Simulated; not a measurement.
Input file for the program:

Input:
```yaml
crystal:
  lattice:
    - [2.1500374918, 1.2413247246, 3.6604642065]
    - [-2.1500374918, 1.2413247246, 3.6604642065]
    - [0.0, -2.4826494493, 3.6604642065]
  atoms:
    - { symbol: Sb, position: [0.2352556551, 0.2352556551, 0.2352556551] }
    - { symbol: Sb, position: [0.7647443449, 0.7647443449, 0.7647443449] }
kpoints:
  mp_grid: { grid: [8, 8, 8] }
basis: { xc_grid: 2 }
hamiltonian:
  xc: lda
  pseudopotentials: { paw: { folder: ./paw }, kind: paw }
scf:
  occupations: { method: gaussian, width: 0.01 }
relax:
  f_tol: 0.01
  max_steps: 60
  cell: { stress_tol: 0.008 }
output: { eigenvalues: true }
```

Output (shortened):

```
Pseudopotential: Sb, paw, valence charge 15
Functional definition: SPW92
Crystal: 2 atoms, lattice volume = 58.616 Å³
Basis set: ecut = 420 eV, 1153 PW (Γ), exchange–correlation on 60×60×60 points (8 copies of the dense FFT grid, shifted against one another)
Bands: 19, of which v1, the nominal top of the filled ones, is band 15 counted from 1 (14 counted from 0)
Symmetry: 12 space group operations
Space group: R-3m (ITA 166), of the structure as read, at distance tolerance 3.9e-5 Å
k-points: 65 of 512
SCF iter   1: F=—  HF=-12671.801380 eV  |F-HF|=—  |Δ(HF+E_count)|=         —  Δρ=1.48e-2  dr2=1.06e-1  ethr=3.10e-3  ⟨swp⟩=6.4  Hψ=6894  notcnv=0
preconditioner: auto → none
SCF iter   2: F=—  HF=-12671.777508 eV  |F-HF|=—  |Δ(HF+E_count)|=   2.39e-2  Δρ=6.74e-3  dr2=2.11e-2  ethr=3.54e-4  ⟨swp⟩=2.0  Hψ=1999  notcnv=0
SCF iter   3: F=—  HF=-12671.773897 eV  |F-HF|=—  |Δ(HF+E_count)|=   3.61e-3  Δρ=5.05e-4  dr2=7.67e-5  ethr=7.04e-5  ⟨swp⟩=2.6  Hψ=1726  notcnv=0
SCF iter   4: F=—  HF=-12671.773903 eV  |F-HF|=—  |Δ(HF+E_count)|=   5.84e-6  Δρ=1.21e-4  dr2=3.33e-6  ethr=2.56e-7  ⟨swp⟩=2.2  Hψ=2231  notcnv=0
iter 5 did not close the SCF: its close was put off for the readings that it lacked (scf_convergence_deferred on its scf_iter line)
SCF iter   5: F=-12671.773903 eV  HF=-12671.773904 eV  |F-HF|=5.49e-8  |Δ(HF+E_count)|=   4.48e-7  Δρ=1.13e-5  dr2=7.50e-8  ethr=1.11e-8  ⟨swp⟩=3.0  Hψ=2313  notcnv=0
SCF iter   6: F=-12671.773904 eV  HF=-12671.773904 eV  |F-HF|=2.29e-8  |Δ(HF+E_count)|=   8.30e-9  Δρ=5.88e-6  dr2=2.89e-8  ethr=2.50e-10  ⟨swp⟩=3.0  Hψ=5010  notcnv=0
SCF 1 converged in 6 iterations: F = -12671.773904 eV  dr2 = 2.89e-8
relax step   1: F+E_penalty+E_count = -12671.77390351 eV  Δ(F+E_penalty+E_count) = +0.000e0 eV  max|allowed force component| = 3.788e-4 eV/Å  Δτ_max = 0.0000 Å  P = -0.112 GPa  Ω = 58.616 Å³  (6 SCF iters, dr2 threshold 1.00e-7 eV, accepted)
Crystal: 2 atoms, lattice volume = 58.415 Å³
iter 1 solved again at ethr=3.62e-8 eV; its pass at ethr=3.10e-3 eV (dr2=1.09e-5 eV) is discarded
SCF iter   1: F=—  HF=-12671.773970 eV  |F-HF|=—  |Δ(HF+E_count)|=         —  Δρ=8.84e-5  dr2=4.21e-6  ethr=3.62e-8  ⟨swp⟩=3.2  Hψ=8480  notcnv=0
preconditioner: auto → none
SCF iter   2: F=—  HF=-12671.773970 eV  |F-HF|=—  |Δ(HF+E_count)|=   3.76e-7  Δρ=3.97e-5  dr2=8.62e-7  ethr=1.40e-8  ⟨swp⟩=1.0  Hψ=1235  notcnv=0
SCF iter   3: F=—  HF=-12671.773970 eV  |F-HF|=—  |Δ(HF+E_count)|=   1.91e-8  Δρ=1.03e-5  dr2=8.72e-8  ethr=2.87e-9  ⟨swp⟩=2.0  Hψ=1448  notcnv=0
iter 4 did not close the SCF: its close was put off for the readings that it lacked (scf_convergence_deferred on its scf_iter line)
SCF iter   4: F=-12671.773970 eV  HF=-12671.773970 eV  |F-HF|=4.55e-11  |Δ(HF+E_count)|=   2.80e-8  Δρ=1.79e-6  dr2=8.16e-10  ethr=2.91e-10  ⟨swp⟩=2.0  Hψ=2213  notcnv=0
iter 5 did not close the SCF: its close was put off for the readings that it lacked (scf_convergence_deferred on its scf_iter line)
SCF iter   5: F=-12671.773970 eV  HF=-12671.773970 eV  |F-HF|=2.73e-11  |Δ(HF+E_count)|=  1.53e-10  Δρ=3.22e-7  dr2=3.46e-11  ethr=2.72e-12  ⟨swp⟩=2.5  Hψ=1893  notcnv=0
SCF iter   6: F=-12671.773970 eV  HF=-12671.773970 eV  |F-HF|=7.28e-12  |Δ(HF+E_count)|=  2.36e-11  Δρ=5.82e-8  dr2=1.24e-12  ethr=1.00e-12  ⟨swp⟩=1.5  Hψ=3058  notcnv=0
SCF 2 converged in 6 iterations: F = -12671.773970 eV  dr2 = 1.24e-12
relax step   2: F+E_penalty+E_count = -12671.77396971 eV  Δ(F+E_penalty+E_count) = -6.620e-5 eV  max|allowed force component| = 1.024e-2 eV/Å  Δτ_max = 0.0007 Å  P = +0.080 GPa  Ω = 58.415 Å³  energy of the carried Pulay correction = +2.849e-5 eV  (6 SCF …
Crystal: 2 atoms, lattice volume = 58.473 Å³
iter 1 solved again at ethr=5.64e-9 eV; its pass at ethr=3.10e-3 eV (dr2=1.69e-6 eV) is discarded
SCF iter   1: F=—  HF=-12671.773984 eV  |F-HF|=—  |Δ(HF+E_count)|=         —  Δρ=3.46e-5  dr2=8.45e-7  ethr=5.64e-9  ⟨swp⟩=3.7  Hψ=8333  notcnv=0
preconditioner: auto → none
SCF iter   2: F=—  HF=-12671.773984 eV  |F-HF|=—  |Δ(HF+E_count)|=   1.50e-7  Δρ=1.58e-5  dr2=1.45e-7  ethr=2.82e-9  ⟨swp⟩=1.0  Hψ=1236  notcnv=0
iter 3 did not close the SCF: its close was put off for the readings that it lacked (scf_convergence_deferred on its scf_iter line)
SCF iter   3: F=-12671.773984 eV  HF=-12671.773984 eV  |F-HF|=4.51e-9  |Δ(HF+E_count)|=   1.20e-8  Δρ=3.20e-6  dr2=6.02e-9  ethr=4.85e-10  ⟨swp⟩=2.1  Hψ=1554  notcnv=0
iter 4 did not close the SCF: its close was put off for the readings that it lacked (scf_convergence_deferred on its scf_iter line)
SCF iter   4: F=-12671.773984 eV  HF=-12671.773984 eV  |F-HF|=0.00e0  |Δ(HF+E_count)|=   1.96e-9  Δρ=8.69e-7  dr2=2.08e-10  ethr=2.01e-11  ⟨swp⟩=2.0  Hψ=2213  notcnv=0
iter 5 did not close the SCF: its close was put off for the readings that it lacked (scf_convergence_deferred on its scf_iter line)
SCF iter   5: F=-12671.773984 eV  HF=-12671.773984 eV  |F-HF|=3.64e-12  |Δ(HF+E_count)|=  3.82e-11  Δρ=1.08e-7  dr2=5.40e-12  ethr=1.00e-12  ⟨swp⟩=2.4  Hψ=2023  notcnv=0
SCF iter   6: F=-12671.773984 eV  HF=-12671.773984 eV  |F-HF|=0.00e0  |Δ(HF+E_count)|=  1.82e-12  Δρ=1.54e-8  dr2=7.08e-14  ethr=1.00e-12  ⟨swp⟩=1.0  Hψ=2731  notcnv=0
SCF 3 converged in 6 iterations: F = -12671.773984 eV  dr2 = 7.08e-14
relax step   3: F+E_penalty+E_count = -12671.77398404 eV  Δ(F+E_penalty+E_count) = -1.433e-5 eV  max|allowed force component| = 3.177e-3 eV/Å  Δτ_max = 0.0003 Å  P = +0.006 GPa  Ω = 58.473 Å³  energy of the carried Pulay correction = +2.019e-5 eV  (6 SCF …
Crystal: 2 atoms, lattice volume = 58.472 Å³
iter 1 solved again at ethr=4.56e-10 eV; its pass at ethr=3.10e-3 eV (dr2=1.37e-7 eV) is discarded
SCF iter   1: F=—  HF=-12671.773986 eV  |F-HF|=—  |Δ(HF+E_count)|=         —  Δρ=1.70e-5  dr2=1.39e-7  ethr=4.56e-10  ⟨swp⟩=3.0  Hψ=8352  notcnv=0
preconditioner: auto → none
SCF iter   2: F=—  HF=-12671.773986 eV  |F-HF|=—  |Δ(HF+E_count)|=   3.62e-8  Δρ=7.22e-6  dr2=1.83e-8  ethr=4.56e-10  ⟨swp⟩=2.3  Hψ=2224  notcnv=0
SCF iter   3: F=—  HF=-12671.773986 eV  |F-HF|=—  |Δ(HF+E_count)|=   2.08e-9  Δρ=1.90e-6  dr2=1.42e-9  ethr=6.11e-11  ⟨swp⟩=2.0  Hψ=1439  notcnv=0
iter 4 did not close the SCF: its close was put off for the readings that it lacked (scf_convergence_deferred on its scf_iter line)
SCF iter   4: F=-12671.773986 eV  HF=-12671.773986 eV  |F-HF|=1.09e-11  |Δ(HF+E_count)|=  1.13e-10  Δρ=5.41e-7  dr2=6.73e-11  ethr=4.73e-12  ⟨swp⟩=2.0  Hψ=2212  notcnv=0
iter 5 did not close the SCF: its close was put off for the readings that it lacked (scf_convergence_deferred on its scf_iter line)
SCF iter   5: F=-12671.773986 eV  HF=-12671.773986 eV  |F-HF|=0.00e0  |Δ(HF+E_count)|=  7.28e-12  Δρ=7.85e-8  dr2=1.86e-12  ethr=1.00e-12  ⟨swp⟩=1.0  Hψ=1235  notcnv=0
SCF iter   6: F=-12671.773986 eV  HF=-12671.773986 eV  |F-HF|=3.64e-12  |Δ(HF+E_count)|=  3.64e-12  Δρ=8.60e-9  dr2=1.32e-14  ethr=1.00e-12  ⟨swp⟩=2.9  Hψ=3856  notcnv=0
SCF 4 converged in 6 iterations: F = -12671.773986 eV  dr2 = 1.32e-14
relax step   4: F+E_penalty+E_count = -12671.77398621 eV  Δ(F+E_penalty+E_count) = -2.170e-6 eV  max|allowed force component| = 6.772e-4 eV/Å  Δτ_max = 0.0003 Å  P = -0.002 GPa  Ω = 58.472 Å³  energy of the carried Pulay correction = +2.042e-5 eV  (6 SCF …
Crystal: 2 atoms, lattice volume = 58.472 Å³
iter 1 solved again at ethr=4.64e-7 eV; its pass at ethr=3.10e-3 eV (dr2=1.39e-4 eV) is discarded
SCF iter   1: F=—  HF=-12671.773962 eV  |F-HF|=—  |Δ(HF+E_count)|=         —  Δρ=4.97e-6  dr2=9.41e-9  ethr=4.64e-7  ⟨swp⟩=3.2  Hψ=9988  notcnv=0
preconditioner: auto → none
SCF iter   2: F=—  HF=-12671.773963 eV  |F-HF|=—  |Δ(HF+E_count)|=   1.08e-6  Δρ=3.21e-6  dr2=5.94e-9  ethr=3.14e-11  ⟨swp⟩=3.4  Hψ=3033  notcnv=0
SCF iter   3: F=—  HF=-12671.773963 eV  |F-HF|=—  |Δ(HF+E_count)|=   2.42e-9  Δρ=1.73e-6  dr2=9.57e-10  ethr=1.98e-11  ⟨swp⟩=2.4  Hψ=2227  notcnv=0
SCF iter   4: F=—  HF=-12671.773963 eV  |F-HF|=—  |Δ(HF+E_count)|=  1.16e-10  Δρ=1.23e-6  dr2=7.61e-10  ethr=3.19e-12  ⟨swp⟩=2.0  Hψ=2213  notcnv=0
SCF iter   5: F=—  HF=-12671.773963 eV  |F-HF|=—  |Δ(HF+E_count)|=  3.13e-10  Δρ=6.88e-7  dr2=2.46e-10  ethr=2.54e-12  ⟨swp⟩=2.0  Hψ=2212  notcnv=0
SCF iter   6: F=—  HF=-12671.773963 eV  |F-HF|=—  |Δ(HF+E_count)|=  1.02e-10  Δρ=3.00e-7  dr2=4.52e-11  ethr=8.20e-13 (applied; sched 1.00e-12)  ⟨swp⟩=2.0  Hψ=2215  notcnv=0
SCF iter   7: F=—  HF=-12671.773963 eV  |F-HF|=—  |Δ(HF+E_count)|=  2.00e-11  Δρ=7.27e-8  dr2=2.68e-12  ethr=1.51e-13 (applied; sched 1.00e-12)  ⟨swp⟩=2.0  Hψ=2065  notcnv=0
SCF iter   8: F=-12671.773963 eV  HF=-12671.773963 eV  |F-HF|=1.82e-12  |Δ(HF+E_count)|=  3.64e-12  Δρ=8.76e-9  dr2=2.66e-14  ethr=1.00e-12  ⟨swp⟩=4.0  Hψ=5854  notcnv=0
SCF 5 converged in 8 iterations: F = -12671.773963 eV  dr2 = 2.66e-14
relax step   5: F+E_penalty+E_count = -12671.77396309 eV  Δ(F+E_penalty+E_count) = +2.311e-5 eV  max|allowed force component| = 6.858e-4 eV/Å  Δτ_max = 0.0000 Å  P = -0.002 GPa  Ω = 58.472 Å³  stress off target by 4.75e-3 GPa  SCF on the basis re-selected at …
basis re-selected at this cell: Δ(F+E_penalty+E_count) = +2.311e-5 eV, ΔP =  0.000 GPa vs the last step
the relaxation is at rest under the 12 symmetry operations that the run kept from its start: a minimum is not shown …
SCF converged after 8 iterations
Free energy (F): -12671.773963 eV
Harris-Foulkes:  -12671.773963 eV  (|F-HF|=1.82e-12)
Internal energy: -12671.773922 eV  (E = F + TS)
E sigma→0 (E₀):  -12671.773942 eV
Entropy (-TS):   -0.000041 eV (-0.021 meV/atom)
Fermi energy:    10.485635 eV
--- Per-component energies (eV) ---
  E_band       = -325.903223
  E_kinetic    = 328.785309
  E_local      = -3119.797311  (includes V_loc(G=0)·N_el)
  E_nonlocal   = 787.588162
  E_hartree    = 1289.689143
  E_xc         = -198.070197
  E_vxc        = -183.700190  (∫ρ·V_xc dr)
  E_paw        = -8789.610558  (= ΣΔE_a)
  E_vpaw       = -718.157734  (= ΣTr[D̂ρ^β])
  E_aug_tail   = 0.000249  (compensation charges beyond the density's cutoff)
  E_ewald      = -2971.476340
  E_core_change = 1.117622  (= ΣΔE_core)
  E_smearing   = -0.000041  (= −TS)
  E_closure    =  0.000000  (closes the sum)
  Σ components = -12671.773963   (vs F -12671.773963, Δ=0.00e0)
  [band-id]    e_kinetic+e_local+e_nonlocal+2·e_hartree+e_vxc+e_vpaw+e_augmentation_tail = -325.903230   (vs E_band -325.903223, Δ=-6.37e-6)
--- Forces (eV/Å), atoms counted from 1 ---
  atom   1  Sb     0.00000000     0.00000000     0.00068582
  atom   2  Sb     0.00000000     0.00000000    -0.00068582
  max |Σ_I F_I| component: 1.85e-17 eV/Å
--- Stress (GPa, compression-positive) ---
       -0.000890       0.000000       0.000000
        0.000000      -0.000890       0.000000
        0.000000       0.000000      -0.004747
  P = ⅓ Tr σ = -0.0022 GPa (-0.022 kbar)
--- Band table (eV; the first three rows and the last of 65) ---
  k-point 0: bands = ["-18.8925", "-18.8925", "-18.7948", "-18.7948", "-18.7723", "-18.6728", "-18.6728", "-18.6681", "-18.5881", "-18.5881", "-2.4904", "5.6759", "8.4764", "8.5790", "8.5790", "12.7628", "13.2738", "13.2738", "15.5104"]
  k-point 1: bands = ["-18.8848", "-18.8827", "-18.7913", "-18.7894", "-18.7679", "-18.6773", "-18.6763", "-18.6723", "-18.5980", "-18.5962", "-2.3146", "4.8839", "8.5006", "8.5615", "8.9598", "12.5318", "12.8028", "12.8096", "15.0422"]
  k-point 2: bands = ["-18.8642", "-18.8548", "-18.7821", "-18.7742", "-18.7551", "-18.6905", "-18.6900", "-18.6806", "-18.6246", "-18.6180", "-1.7918", "3.3509", "8.5496", "8.5584", "9.4498", "11.7269", "11.8575", "11.8795", "15.4396"]
  k-point 64: bands = ["-18.8284", "-18.8284", "-18.7701", "-18.7701", "-18.7452", "-18.6930", "-18.6913", "-18.6913", "-18.6576", "-18.6576", "-0.7219", "1.1944", "9.1430", "9.1430", "9.9299", "10.3911", "10.3911", "11.3828", "17.7904"]
--- Relaxed structure (4 steps of the walk, 4 accepted, 1 SCFs on fresh bases) ---
  F+E_penalty+E_count = -12671.77396309 eV   max|allowed force component| = 6.858e-4 eV/Å   (the final SCF, on the basis selected at the relaxed cell)
  cell:  # Å, volume = 58.4719 Å³
    - [2.149423805631235, 1.2409704127671486, 3.6535265584397716]
    - [-2.149423805631235, 1.2409704127671486, 3.6535265584397716]
    - [0.0, -2.481940825584202, 3.653526558422821]
  atoms:
    - { symbol: Sb, position: [0.2353813495726092, 0.2353813495726092, 0.2353813495726092] }
    - { symbol: Sb, position: [0.764618650427391, 0.764618650427391, 0.7646186504273909] }
```

Cost: about 18 core-seconds (a rough figure) on shared cores.

Symmetry was held in the LDA relaxation. Spin–orbit coupling is left out wherever it is not named.

Potentials: the earlier of the program's two PAW sets. The files were generated under PBE; for other functionals the program regenerates the frozen cores, and for LDA and PBEsol the local potential too.

The program is a plane-wave DFT code.
